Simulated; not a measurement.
TlPb₂ and its competing phases

All numbers below come from DFT PBE, scalar-relativistic, plane waves, PAW. All cells share a 420 eV cutoff and Γ-centred k meshes spaced at most about 0.3 Å⁻¹ (about 0.25 or finer for metals, 2π included). No spin polarisation.

The zero of energy is the elements' standard structures at the same level; no fitted shifts are applied.

Temperature and zero-point effects are left out. These runs have no spin–orbit coupling, which can matter for Pb and Tl.

The competitors are the elements and 2 reference phases of this chemical system (from databases or known types: Tl3Pb, TlPb), relaxed at the same level; other known phases may be missing.

The candidate was reached from: HfV2 type (Fd-3m).

```
Tl Pb
1.0
     0.00000    4.68505    4.68505
     4.68505    0.00000    4.68505
     4.68505    4.68505    0.00000
Tl Pb
2 4
Cartesian
  0.0000 0.0000 0.0000
  2.3425 2.3425 2.3425
  5.8563 5.8563 5.8563
  5.8563 3.5138 3.5138
  3.5138 5.8563 3.5138
  3.5138 3.5138 5.8563
```

Task: Into what would it decompose?

Result: Its formation energy is 0.057 eV/atom. The lowest competing mixture at this composition is this:

```csv
phase,space group,source,share of atoms,ΔE_f (eV/atom)
Tl,-,element,0.3333,-0.0058
Pb,-,element,0.6667,-0.0066
```

The lowest database cells of Tl (-0.0058) and Pb (-0.0066) lie slightly below the reference, hence the non-zero entries.

The mixture lies at -0.006 eV/atom, and the candidate lies 63 meV/atom above it. The candidate matches no cell in the subsets of the Crystallography Open Database and the Materials Project at hand. It is metastable at best. Checks: no imaginary mode at Γ (other wave vectors untested). It has the cubic Laves (C15) type.
